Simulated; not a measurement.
# Structures of Be2Pd: which is lowest?

Plane-wave DFT with scalar-relativistic PAW potentials, cutoff 500 eV, Γ-centred meshes chosen by cell and gap, Gaussian smearing with energies taken to zero width. Every cell was relaxed (cell and atoms) in a run of its own, within the symmetry of its start. Functional: r2SCAN.

Relaxed structures (starts from databases or built by putting these elements on another compound's sites):
A. Fd-3m, 6 atoms in the computed cell, a = 6.214 Å; sites (symmetry × multiplicity) Be .-3m × 16, Pd -43m × 8; start: built
B. Fm-3m, 3 atoms in the computed cell, a = 5.321 Å; sites (symmetry × multiplicity) Be -43m × 8, Pd m-3m × 4; start: built
C. P6/mmm, 3 atoms in the computed cell, a = 3.705 Å, c = 2.604 Å; sites (symmetry × multiplicity) Be -6m2 × 2, Pd 6/mmm × 1; start: built

**Question.** Rank them by energy. Could pressure change the order?

**Answer.**
```tsv
structure	group	E − E(lowest) (meV/atom)	V (Å³/atom)	gap on mesh (eV)
A	Fd-3m	0.0	10.00	0.00
C	P6/mmm	66	10.32	0.00
B	Fm-3m	437	12.55	0.00
```

A is lowest, 66 meV/atom under C. The lowest is also the densest of these, so pressure wouldn't bring one of the others in at first order. Other structures may lie lower than all of these, and vibrations aren't counted.

Run times: 3 timed runs behind this (r2SCAN cell relaxation; inputs of 3 to 6 atoms) needed 24 to 69 s of wall time each, on one thread of Arm Neoverse V1. Launch command: `dft run input.yaml --threads 1 --pin off --max-ram 2560MiB --backend cpu --events-out ev --progress --plain --runs-dir out`. The hosts were shared, so the times are rough. The program was a development build.
